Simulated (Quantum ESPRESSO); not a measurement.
## H4NF (changed cell): field gradients at the nuclei

```yaml
crystal:
  lattice:
    - [4.40767, 0.00000, 0.00000]
    - [-2.20383, 3.81715, 0.00000]
    - [0.00000, 0.00000, 7.13632]
  atoms:
    - { symbol: H, position: [0.53388, 0.06775, 0.92669] }
    - { symbol: H, position: [0.46613, 0.53388, 0.42669] }
    - { symbol: H, position: [0.93225, 0.46613, 0.92669] }
    - { symbol: H, position: [0.46613, 0.93225, 0.42669] }
    - { symbol: H, position: [0.53388, 0.46613, 0.92669] }
    - { symbol: H, position: [0.06775, 0.53388, 0.42669] }
    - { symbol: H, position: [0.33333, 0.66667, 0.22863] }
    - { symbol: H, position: [0.66667, 0.33333, 0.72863] }
    - { symbol: N, position: [0.33333, 0.66667, 0.37471] }
    - { symbol: N, position: [0.66667, 0.33333, 0.87471] }
    - { symbol: F, position: [0.33333, 0.66667, 0.99764] }
    - { symbol: F, position: [0.66667, 0.33333, 0.49764] }
```
The cell was made here from a computed Materials Project entry: H1 and its equivalents moved by 0.04 Å along (0.00, -0.76, 0.65), space group kept. The parent is H4NF in P6₃mc; whether this form has been observed was not checked. Stability against distortions was not tested.

Principal values are ordered |Vxx| ≤ |Vyy| ≤ |Vzz|, η = (Vxx − Vyy)/Vzz, and C_Q = eQVzz/h is given by its size. Cores are frozen. Against all-electron runs on small test molecules, this scheme's |Vzz| missed by −3 to +1 % on H, −6 to +4 % (−29 % in KF) on F. Static lattice: thermal averaging is not included.

Quadrupole moments taken as inputs (sizes, barn, from the tables of PySCF and pymatgen): ²H 0.00286, ¹⁴N 0.0204.

Question: What do the calculations give at each independent site (field gradients by a PBE PAW density (pw.x of a modified build of Quantum ESPRESSO, JTH datasets) with the all-electron reconstruction of Petrilli and co-workers, 30 Ha, k-mesh 6×6×3 through Γ)?…

Answer: 
```json
[
 {"site": "H1 (atoms 1, 2, 3, 4, 5, 6)", "site symmetry": "m", "Vzz (10²¹ V/m²)": "1.73", "η_Q": "0.01", "∣C_Q∣ (MHz)": "0.12 (²H)"},
 {"site": "H2 (atoms 7, 8)", "site symmetry": "3m", "Vzz (10²¹ V/m²)": "2.44", "η_Q": "0.00", "∣C_Q∣ (MHz)": "0.17 (²H)"},
 {"site": "N (atoms 9, 10)", "site symmetry": "3m", "Vzz (10²¹ V/m²)": "under 0.2", "η_Q": "–", "∣C_Q∣ (MHz)": "under 0.096 (¹⁴N)"},
 {"site": "F (atoms 11, 12)", "site symmetry": "3m", "Vzz (10²¹ V/m²)": "-0.72", "η_Q": "0.00", "∣C_Q∣ (MHz)": "–"}
]
```
